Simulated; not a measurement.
**Y started on a Si site and Y started on a Si site, 3.84 Å apart on the ideal sites in diamond Si, 64 atoms, charge 0**

Theory: DFT, PBEsol, PAW, plane waves.

Command:

```sh
dft run in.yaml --threads 2 --pin off --max-ram 30400MiB --runs-dir r --events-out ev --progress --plain --backend cuda --devices 0, --max-vram 18GiB
```

The input less its lattice and atoms:

```yaml
crystal:
  symmetry: { detect: false }
kpoints:
  mp_grid: { grid: [1, 1, 1], shift: [0.25, 0.25, 0.25] }
hamiltonian:
  xc: pbesol
scf:
  occupations: { method: fermi_dirac, width: 0.01 }
relax:
  f_tol: 0.03
  max_steps: 80
  escape_saddle: false
  adjacent_minimum: "off"
output:
  forces: true
  eigenvalues: true
  populations: true
```

Start:

```xyz
64
Lattice="10.8656 0.0000 0.0000 0.0000 10.8656 0.0000 0.0000 0.0000 10.8656" Properties=species:S:1:pos:R:3 pbc="T T T"
Si   10.8592   10.8501    0.0017
Si   10.8529    0.0337    5.4221
Si   10.8364    5.4649    0.0090
Si    0.0239    5.4320    5.4112
Si    5.4512    0.0093   10.8259
Si    5.4258   10.8536    5.4158
Si    5.3833    5.4252   10.8618
Si    1.3624    1.3526    1.3637
Si    1.3563    1.3773    6.7592
Si    1.3659    6.8153    1.3615
Si    1.3813    6.7720    6.7902
Si    6.8115    1.3717    1.3687
Si    6.7918    1.4039    6.8093
Si    6.7780    6.7478    1.3717
Si    6.7839    6.7656    6.7797
Si    2.7696    2.7268    0.0286
Si    2.7273    8.1209    0.0211
Si    2.7310    8.1524    5.4279
Si    8.1064    2.7249    0.0341
Si    8.1056    2.7126    5.4497
Si    8.1493    8.1735    0.0202
Si    8.1626    8.1533    5.4542
Si    4.0796    4.0873    1.3729
Si    4.0889    4.0393    6.7977
Si    4.0854    9.5183    1.3609
Si    4.0645    9.4933    6.7743
Si    9.5043    4.1025    1.3445
Si    9.4945    4.0520    6.8248
Si    9.4606    9.5550    1.3614
Si    9.5129    9.4749    6.8127
Si    2.6843    0.0049    2.7155
Si    2.7151    0.0112    8.1214
Si    2.7429    5.4243    2.7535
Si    2.7068    5.4064    8.1296
Si    8.1394    0.0256    2.7090
Si    8.1290    0.0004    8.1423
Si    8.1557    5.4203    2.7320
Si    8.1356    5.4479    8.1336
Si    4.0594    1.3210    4.1262
Si    4.0999    1.3428    9.5011
Si    4.0715    6.7925    4.0424
Si    4.0877    6.7917    9.4752
Si    9.5381    1.3663    4.0790
Si    9.5040    1.3478    9.5097
Si    9.5116    6.8340    4.1062
Si    9.4944    6.7720    9.5066
Si    0.0087    2.6826    2.7225
Si   10.8637    2.6944    8.1679
Si    0.0068    8.1438    2.7112
Si   10.8499    8.1442    8.1679
Si    5.4477    2.7394    2.7008
Si    5.4348    2.7391    8.1635
Si    5.4396    8.1504    2.7435
Si    5.4534    8.1240    8.1648
Si    1.3528    4.1092    4.0523
Si    1.3742    4.0878    9.4727
Si    1.3604    9.4949    4.0972
Si    1.3352    9.4881    9.5133
Si    6.7985    4.0710    4.0476
Si    6.7846    4.0690    9.5014
Si    6.7627    9.4990    4.0530
Si    6.8082    9.4978    9.5427
Y     5.4489    5.4395    5.4058
Y     2.7091    2.7054    5.4254
```

Steps:

```tsv
step	energy less the first (eV)	largest force component (eV/Å)
start	0.000	4.783
1	-4.872	2.421
2	-6.657	0.488
3	-7.060	0.362
4	-7.349	0.261
5	-7.550	0.143
6	-7.659	0.128
7	-7.729	0.209
8	-7.843	0.333
9	-8.151	0.477
10	-8.539	0.372
11	-8.822	0.322
12	-9.041	0.288
13	-9.212	0.200
14	-9.292	0.201
15	-9.304	0.237
16	-9.336	0.054
17	-9.340	0.023
```

A structure on the way, about -8.15 eV from the start:

```xyz
64
Lattice="10.8656 0.0000 0.0000 0.0000 10.8656 0.0000 0.0000 0.0000 10.8656" Properties=species:S:1:pos:R:3 pbc="T T T"
Si    0.0399    0.0240    0.1299
Si    0.0659    0.0504    5.6038
Si    0.0145    5.5007   10.8446
Si   10.8565    5.5019    5.5814
Si    5.5005   10.8535   10.8424
Si    5.5362   10.8364    5.5324
Si    5.4665    5.4570    0.0025
Si    1.4215    1.4103    1.4688
Si    1.4048    1.3813    7.0896
Si    1.3659    6.8678    1.3402
Si    1.4031    6.8199    6.9111
Si    6.9276    1.3209    1.2808
Si    6.7987    1.3750    6.9171
Si    6.7863    6.8140    1.4065
Si    6.6120    6.6001    6.5747
Si    2.7555    2.7535    0.0929
Si    2.7552    8.1310   10.8216
Si    2.6937    8.2566    5.5870
Si    8.1066    2.7667   10.7785
Si    8.2359    2.6820    5.6221
Si    8.1826    8.1715    0.0755
Si    8.0914    8.1095    5.5174
Si    4.1614    4.1191    1.4168
Si    3.4882    3.5122    6.7390
Si    4.1091    9.5277    1.2899
Si    4.1511    9.5332    6.9024
Si    9.4544    4.1627    1.2494
Si    9.5447    4.1134    6.9319
Si    9.5584    9.5089    1.4658
Si    9.4880    9.5090    6.8019
Si    2.8627    0.0016    2.7500
Si    2.7877   10.8516    8.2998
Si    2.7694    5.5528    2.6741
Si    2.7800    5.3319    8.0999
Si    8.2230    0.0434    2.7874
Si    8.1863   10.8550    8.2276
Si    8.2410    5.5338    2.7321
Si    8.0575    5.5124    8.1037
Si    4.3992    1.2956    4.0299
Si    4.1316    1.4075    9.6029
Si    3.8757    7.1483    3.9600
Si    4.0974    6.7491    9.4639
Si    9.5764    1.3850    4.2021
Si    9.5309    1.3495    9.6087
Si    9.5411    6.8601    4.1904
Si    9.4579    6.8101    9.5092
Si   10.7114    2.7804    2.6359
Si    0.0022    2.7392    8.3115
Si    0.0785    8.1833    2.8271
Si   10.8474    8.1894    8.2069
Si    5.5938    2.6619    2.6107
Si    5.2941    2.7629    8.0738
Si    5.4773    8.2576    2.7152
Si    5.5160    8.0394    8.1032
Si    0.8942    4.6442    3.6426
Si    1.4129    4.1261    9.5884
Si    1.4188    9.6206    4.1756
Si    1.3582    9.5305    9.5828
Si    7.3354    3.6871    3.7703
Si    6.7199    4.0937    9.4194
Si    6.8760    9.5262    4.1378
Si    6.8172    9.4354    9.5086
Y     5.0145    4.7869    4.8228
Y     1.9275    2.2591    4.6120
```

End:

```xyz
64
Lattice="10.8656 0.0000 0.0000 0.0000 10.8656 0.0000 0.0000 0.0000 10.8656" Properties=species:S:1:pos:R:3 pbc="T T T"
Si    0.0621    0.0619    0.0598
Si   10.8353   10.8366    5.5799
Si    0.0099    5.5095    0.0012
Si   10.8525    5.5365    5.4468
Si    5.5097    0.0076   10.8649
Si    5.5352   10.8528    5.4460
Si    5.4731    5.4735   10.8397
Si    1.4412    1.4433    1.4236
Si    1.2377    1.2384    7.3007
Si    1.3712    6.8729    1.3519
Si    1.4024    6.8332    6.7903
Si    6.8776    1.3661    1.3480
Si    6.8291    1.4064    6.7894
Si    6.8413    6.8434    1.3301
Si    6.5380    6.5378    6.5264
Si    2.7952    2.7981    0.0586
Si    2.7504    8.1133   10.8332
Si    2.7470    8.2240    5.4453
Si    8.1125    2.7523   10.8320
Si    8.2205    2.7522    5.4447
Si    8.1983    8.2007   10.8485
Si    8.0459    8.0478    5.4637
Si    4.1659    4.1638    1.4174
Si    3.0975    3.1057    7.0397
Si    4.1259    9.5094    1.3064
Si    4.1352    9.5356    6.8157
Si    9.5112    4.1251    1.3051
Si    9.5357    4.1362    6.8159
Si    9.5554    9.5525    1.3730
Si    9.4264    9.4279    6.8263
Si    2.9115    0.0726    2.7186
Si    2.8168   10.7802    8.3217
Si    2.8440    5.6778    2.6782
Si    2.7629    5.3403    8.0236
Si    8.2610    0.0661    2.7597
Si    8.1557    0.0198    8.1715
Si    8.2451    5.5287    2.6827
Si    8.0682    5.5014    8.0562
Si    4.4314    1.4535    4.0418
Si    4.1374    1.4104    9.5700
Si    4.1902    6.9821    4.1104
Si    4.0980    6.7556    9.4323
Si    9.6291    1.4358    4.1357
Si    9.4847    1.3684    9.5816
Si    9.5362    6.8994    4.0908
Si    9.4770    6.7871    9.4730
Si    0.0693    2.9107    2.7213
Si   10.7795    2.8167    8.3218
Si    0.0692    8.2583    2.7598
Si    0.0155    8.1562    8.1738
Si    5.6825    2.8396    2.6716
Si    5.3354    2.7639    8.0261
Si    5.5237    8.2404    2.6881
Si    5.5003    8.0670    8.0553
Si    1.4486    4.4313    4.0425
Si    1.4099    4.1396    9.5674
Si    1.4351    9.6326    4.1327
Si    1.3673    9.4850    9.5808
Si    6.9871    4.1908    4.0973
Si    6.7543    4.0990    9.4310
Si    6.8973    9.5362    4.0893
Si    6.7874    9.4782    9.4688
Y     4.5589    4.5475    5.3484
Y     1.8794    1.8795    4.7215
```

The calculation finished and met its thresholds.

Time: 30 s of wall time on one NVIDIA H100 with 2 processor threads, on a host shared with other runs; peak host memory 1.4 GiB.

**Question.** How much energy did the relaxation gain, and which atom moved most?

**Answer.** 9.34 eV in 17 steps, from a start with small random displacements; atom 24 (Si) moved 1.38 Å, the median atom 0.12 Å (drift of the whole cell removed).

The run had no spin, and a state with a moment may lie lower. The one k point has no symmetry partners, which can distort the end along one axis.
